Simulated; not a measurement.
Phonons of a relaxed structure of TePb by density-functional perturbation theory (low response-accuracy setting, no LO–TO term) at Γ and zone-boundary points with q components 0 or ½ of the primitive reciprocal vectors. These are PBE (plane waves to 420 eV, PAW, scalar-relativistic) values and carry that method's errors. Γ-centred k-mesh 10×10×10, Fermi–Dirac smearing 0.05 eV. The values are rounded to 5 cm⁻¹; in metals and narrow-gap cells they move by 10 % and more with mesh and smearing.

```yaml
crystal:
  lattice:
    - [0.00000, 3.28499, 3.28499]
    - [3.28499, 0.00000, 3.28499]
    - [3.28499, 3.28499, 0.00000]
  atoms:
    - { symbol: Te, position: [0.00000, 0.00000, 0.00000] }
    - { symbol: Pb, position: [0.50000, 0.50000, 0.50000] }
```

Space group Fm-3m (No. 225), rock salt type.

Q: Are there soft modes? Where, and how strong?

A: No instability shows at these points (nothing beyond 15i cm⁻¹, the threshold used here). Other wavevectors were not sampled, so this does not prove stability.

Q: Give the phonon wavenumbers.

A: 
| q | wavenumbers (cm⁻¹; i marks imaginary) |
|---|---|
| Γ | 0 (×3), 25 (×3) |
| L (½, 0, 0) | 50 (×2), 85, 90 (×2), 100 |
| X (½, ½, 0) | 20 (×2), 30, 60 (×2), 70 |

No spin polarisation in the result.
